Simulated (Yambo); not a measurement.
Quantum ESPRESSO input (LDA, PseudoDojo standard norm-conserving files, scalar-relativistic) whose wavefunctions are converted with p2y:

```
&CONTROL
  calculation = 'nscf'
  pseudo_dir = './pseudo'
  outdir = './out'
/
&SYSTEM
  ibrav = 0
  nat = 2
  ntyp = 2
  ecutwfc = 78.0
  ecutrho = 312.0
  occupations = 'fixed'
  force_symmorphic = .true.
  nbnd = 162
/
&ELECTRONS
  conv_thr = 2e-09
  diago_full_acc = .true.
  diago_thr_init = 1e-08
/
ATOMIC_SPECIES
Si 28.0850 Si.upf
Ge 72.6300 Ge.upf
CELL_PARAMETERS angstrom
  0.000000000000   2.746458230000   2.746458230000
  2.746458230000   0.000000000000   2.746458230000
  2.746458230000   2.746458230000   0.000000000000
ATOMIC_POSITIONS crystal
Si   0.000000000000   0.000000000000   0.000000000000
Ge   0.250000000000   0.250000000000   0.250000000000
K_POINTS automatic
2 2 2 0 0 0
```

Yambo's initialisation report on symmetry, reciprocal space, the k grid and the gaps on this mesh:

```
  [02.02] Symmetries
  ==================

  Inversion symmetry    : yes
  Spatial inversion     : no
  Inversion index       :  25
  K-space Time-reversal : yes
  Magnetic symmetries   : no
  Time-reversal derived K-space symmetries:   25   48
  Group table correct   : yes
  Symmetries units      :  [cc]

  [02.03] Reciprocal space
  ========================

  nG shells         :  287
  nG charge         :  26133
  nG WFs            :   3821
  nC WFs            :   3287
  G-vecs. in first 28 shells:  [ Number ]
     1    9   15   27   51   59   65   89  113
    137   169   181   229   259   283   307   331   339
    387   411   459   531   537   561   609   645   701
    725
  ...
  Shell energy in first 28 shells:  [ mHa ]
    0.00000      549.601      732.801      1465.60      2015.20      2198.40      2931.20      3480.80      3664.00
    4396.81      4946.41      5862.41      6412.01      6595.21      7328.01      7877.61      8060.81      8793.61
    9343.21      9526.41      10259.2      10808.8      11724.8      12274.4      12457.6      13190.4      13740.0
    13923.2
  ...

  [02.04] K-grid lattice
  ======================

  Compatible Grid is   : 3D
  Base K vectors       :  K_min[ 1 ]  K_min[ 2 ]  K_min[ 3 ]
  K_min[ 1 ] : -0.500000  0.000000  0.000000 [rlu]
  K_min[ 2 ] :  0.000000  0.000000 -0.500000 [rlu]
  K_min[ 3 ] :  0.000000 -0.500000  0.000000 [rlu]
  Grid dimensions      :  2  2  2
  K lattice UC volume  :  0.110893 [a.u.]

  IBZ K-points                                      :  3
  BZ  K-points                                      :   8

  K/Q-points units:
  rlu = crystal or reduced units; cc = cartesian coordinates; iku = interal k-units

  K [1]          [rlu]:  0.000000  0.000000  0.000000
         WF components:   3287
  K [2]          [rlu]:  0.000000  0.000000 -0.500000
         WF components:   3274
  K [3]          [rlu]:  0.000000 -0.500000 -0.500000
         WF components:   3250

  [02.05] Energies & Occupations
  ==============================

  [X] === General ===
  [X] Electronic Temperature                        :  0.000000  0.000000 [eV K]
  [X] Bosonic    Temperature                        :  0.000000  0.000000 [eV K]
  [X] Finite Temperature mode                       : no
  [X] El. density                                   :  0.43443E+24 [cm-3]
  [X] Fermi Level                                   :  8.100803 [eV]

  [X] === Gaps and Widths ===
  [X] Conduction Band Min                           :  0.483348 [eV]
  [X] Valence Band Max                              :  0.000000 [eV]
  [X] Filled Bands                                  :   9
  [X] Empty Bands                                   :   10  162
  [X] Direct Gap                                    :  1.735329 [eV]
  [X] Direct Gap localized at k                     :  1
  [X] Indirect Gap                                  :  0.483348 [eV]
  [X] Indirect Gap between kpts                     :  1  3
  [X] Last valence band width                       :  3.060354 [eV]
  [X] 1st conduction band width                     :  1.251982 [eV]
```
The gaps are LDA values on this mesh alone; only operations without fractional translations are kept.

Spin-orbit coupling is not included.

Geometry relaxed with LDA.
